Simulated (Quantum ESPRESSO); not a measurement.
## Quadrupole interaction in WO₃

```xyz
4
Lattice="3.8062 0.0000 0.0000 0.0000 3.8062 0.0000 0.0000 0.0000 3.8062" Properties=species:S:1:pos:R:3 pbc="T T T"
W      0.0000     0.0000     0.0000
O      0.0000     0.0000     1.9031
O      1.9031     0.0000     0.0000
O      0.0000     1.9031     0.0000
```
Geometry: a computed entry of the Materials Project; it was not checked against measured cells. It is WO3 in Pm-3m; whether this form has been observed was not checked. Stability against distortions was not tested. The run has no spin polarisation.

Principal values are ordered |Vxx| ≤ |Vyy| ≤ |Vzz|, η = (Vxx − Vyy)/Vzz, and C_Q = eQVzz/h is given by its size. Cores are frozen. Against all-electron runs on small test molecules, this scheme's |Vzz| missed by −2 to +6 % on O.

Quadrupole moments taken as inputs (sizes, barn, from the tables of PySCF and pymatgen): ¹⁷O 0.0256.

Task: What do the calculations give at each independent site (field gradients by a PBE PAW density (pw.x of a modified build of Quantum ESPRESSO, JTH datasets) with the all-electron reconstruction of Petrilli and co-workers, 22.5 Ha, k-mesh 6×6×6 through Γ)?

Result: 
```
site               site symmetry  Vzz (10²¹ V/m²)   η_Q  ∣C_Q∣ (MHz)
-----------------  -------------  ---------------  ----  -----------
W (atom 1)                  m-3m                0     –            –
O (atoms 2, 3, 4)          4/mmm             2.90  0.00   1.80 (¹⁷O)
```
